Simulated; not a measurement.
**TiPbO3 (tetragonal-perovskite type, space group P4mm), scan of one atom of the cell**

TiPbO$_{3}$ (tetragonal-perovskite type, space group P4mm)

```yaml
crystal:
  lattice:
    - [3.83905, 0.00000, 0.00000]
    - [0.00000, 3.83905, 0.00000]
    - [0.00000, 0.00000, 4.78148]
  atoms:
    - { symbol: Ti, position: [0.50000, 0.50000, 0.48107] }
    - { symbol: Pb, position: [0.00000, 0.00000, 0.04008] }
    - { symbol: O, position: [0.50000, 0.50000, 0.84497] }
    - { symbol: O, position: [0.50000, 0.00000, 0.36994] }
    - { symbol: O, position: [0.00000, 0.50000, 0.36994] }
```

In this cell atom 5 (O, nearest neighbour Ti at 1.992 Å; its periodic images, 3.8 Å or more away, move with it) is moved by s along Cartesian x, unit vector (1.000, 0.000, 0.000); all other atoms and the cell stay fixed.

All values below come from PBE (plane waves to 420 eV, PAW, scalar-relativistic). k mesh 7×7×6 (Γ-centred), Fermi-Dirac smearing 0.05 eV. The energy includes the smearing's −TS. Compression counts positive. Left out: 4 of 11 points, with atoms too close for the PAW data. F∥ is the force on the atom along that direction. F⊥ is the part of the force across the line. Spin-orbit coupling is left out, though Pb is heavy. TiPbO3 is run without spin polarisation. TiPbO3 was relaxed with its symmetry unable to fall. ΔE is measured from the undisplaced structure.

| s (Å) | ΔE (meV/cell) | P (GPa) | |F⊥| (eV/Å) | F∥ (eV/Å) |
|---|---|---|---|---|
| -0.240 | 358 | 4.05 | 0.442 | 3.380 |
| -0.160 | 147 | 1.76 | 0.173 | 1.958 |
| -0.080 | 35 | 0.43 | 0.041 | 0.893 |
| 0.000 | 0 | 0.00 | 0.001 | 0.000 |
| 0.080 | 35 | 0.43 | 0.041 | -0.893 |
| 0.160 | 147 | 1.76 | 0.173 | -1.958 |
| 0.240 | 358 | 4.05 | 0.442 | -3.380 |

Derived quantities:

```
Property                                                                                                                                              Value
--------------------------------------------------------  -------------------------------------------------------------------------------------------------
Energy at s = 0.240 Å                                                                                                                          358 meV/cell
Force along the line at s = -0.240 Å                                                                                                              3.38 eV/Å
Symmetry of the curve                                                                                                         even: the same for both signs
Shape of the curve                                                                           a single well with its minimum at or next to zero displacement
Force constant k = d²E/ds² at s = 0 (finite differences)                                                                                         10.8 eV/Å²
Harmonic estimate at the end of the scan                  ½ks² = 311 meV/cell against the computed 358 meV/cell, so the well is stiffer than harmonic there
```

(A displaced cell: forces are minus the slopes of the energy, force constants its curvatures, and phonons follow from these.)
